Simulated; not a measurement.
Mn$_{3}$IrN (anti-perovskite, Pm-3m) at seven volumes, DFT-PBEsol with PAW potentials, scaled uniformly. One row is withheld.

| V (Å³/atom) | P (GPa) |
|---|---|
| 9.312 | 39.63 |
| 9.619 | 24.16 |
| 9.926 | 11.07 |
| 10.233 | 0.00 |
| 10.540 | -9.37 |
| 10.847 | ? |
| 11.154 | -23.98 |

Task: Fit the shown pressures and predict the withheld one.

Result: P = (3/2)B₀(x^(7/2) − x^(5/2))[1 + (3/4)(B′ − 4)(x − 1)] with x = (V₀/V)^(2/3). Least squares on the six rows gives V₀ = 10.233 Å³/atom, B₀ = 339 GPa, B′ = 4.56. At V = 10.847, x = 0.9619 and P = -17.30 GPa. The run itself gave -17.29 GPa.

The workflow started from an entry of the Crystallography Open Database (COD). Its standing as an ambient phase is unchecked. The PBEsol relaxation kept the symmetry of its start. At this level the phase is dynamically unstable (imaginary phonons). The workflow began spin-polarised and lost its moments, so the volumes, pressures, fit and phonons are those of a non-magnetic state. Manganese antiperovskite nitrides usually order magnetically with sizeable Mn moments, which enlarge the cell and soften it, so V₀ and B₀ here shouldn't be taken as those of the real material. Scalar-relativistic: spin–orbit coupling is off unless named, which matters more the heavier the elements.

Potentials: the later of the program's two PAW sets.
